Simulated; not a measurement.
TaP (I4_1md), relaxed with LDA (plane waves, PAW): a = 3.2913 Å, b = 3.2913 Å, c = 11.2067 Å, α = 90.00°, β = 90.00°, γ = 90.00°.

```
Item                                  Result
------------------------------------  ------
ΔH_f (eV/atom)                         -1.05
B₀ by P(V) fit (GPa)                     225
highest Γ mode, no LO–TO term (cm⁻¹)     415
```

Problem. The same phase is relaxed and computed with PBEsol in the same code. What are the cell and these values now?

Solution. a = b = 3.310 Å, c = 11.277 Å, α = β = γ = 90.00°.

- ΔH_f (eV/atom) = -1.04
- B₀ by P(V) fit (GPa) = 217
- highest Γ mode, no LO–TO term (cm⁻¹) = 410

Standing as an ambient phase not checked: TaP, I4_1md (Ta on 4a, P on 4a). All cells were relaxed under the symmetry of their starts (and spin orders); stability against distortions was not tested throughout. Named crystals with no word on spin ran without spin polarisation. Spin–orbit coupling is left out wherever it is not named.

Potentials: the earlier of the program's two PAW sets. The files were generated under PBE; for other functionals the program regenerates the frozen cores, and for LDA and PBEsol the local potential too.

The program is a plane-wave DFT code.

Formation energies count from the lowest solids of the elements computed at the same level, not from gases.
